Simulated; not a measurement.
BP (wurtzite, P6_3mc) at seven volumes, the unnamed program at the HSE06 level (PAW), shape and atoms relaxed at each. One row is withheld.

```json
[
 {"V (Å³/atom)": "10.533", "P (GPa)": "?"},
 {"V (Å³/atom)": "10.880", "P (GPa)": "12.17"},
 {"V (Å³/atom)": "11.227", "P (GPa)": "5.67"},
 {"V (Å³/atom)": "11.575", "P (GPa)": "0.03"},
 {"V (Å³/atom)": "11.922", "P (GPa)": "-4.86"},
 {"V (Å³/atom)": "12.269", "P (GPa)": "-9.11"},
 {"V (Å³/atom)": "12.616", "P (GPa)": "-12.79"}
]
```

Problem. Fit the shown pressures and predict the withheld one.

Solution. P = (3/2)B₀(x^(7/2) − x^(5/2))[1 + (3/4)(B′ − 4)(x − 1)] with x = (V₀/V)^(2/3). Least squares on the six rows gives V₀ = 11.577 Å³/atom, B₀ = 175 GPa, B′ = 3.73. At V = 10.533, x = 1.0650 and P = 19.72 GPa. The run itself gave 19.67 GPa.

A made-up cell: these elements were put on the sites of a structure type; the Crystallography Open Database copy checked does not list it. It is not the phase usual at ambient conditions (space group No. 216). The HSE06 relaxation kept the symmetry of its start; its stability against distortions is not shown here.

Potentials: the later of the program's two PAW sets.
